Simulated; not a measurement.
A generated cell, not matched to a known phase here, of Zr$_{2}$AlN: P6₃/mmc (No. 194), hP8; a = 3.222 Å, b = 3.222 Å, c = 14.309 Å, α = 90.00°, β = 90.00°, γ = 120.00°; Zr 4f (0.333, 0.667, 0.088); Al 2d (0.667, 0.333, 0.250); N 2a (0.000, 0.000, 0.000). Calculation: PBEsol (plane waves to 420 eV, PAW, scalar-relativistic). Element references, the lowest calculated here: Zr (P6/mmm, not the ambient form), Al (Fm-3m), N (Pa-3); gases are represented by their molecular solids.

Total energies (eV/atom, σ → 0; comparable only within this code, potentials and settings):

| phase | E (eV/atom) |
|---|---|
| Zr2AlN (P6₃/mmc) | -2291.277 |
| Zr (P6/mmm) | -4128.645 |
| Al (Fm-3m) | -524.548 |
| N (Pa-3) | -378.482 |
| ZrN (Fm-3m) | -2255.487 |
| Zr2N (P4₂/mnm) | -2879.962 |
| ZrAl3 (I4/mmm) | -1426.072 |

Q: What is the formation energy of this P6₃/mmc form of Zr2AlN from the elements?

A: E_f = -2291.277 − [2 × (-4128.645) + 1 × (-524.548) + 1 × (-378.482)] / 4 = -1.20 eV/atom (-4.8 eV per formula unit).

A lower structure of this composition may exist.

Static energies, no anion corrections, no zero-point energy. Values are rounded to 0.01 eV/atom. Not shown to be the ambient phase of their composition (a lower form may be missing, and a cell relaxed within its start's symmetry can be a saddle point): Zr2AlN (P6₃/mmc). The compounds carry no spin polarisation.
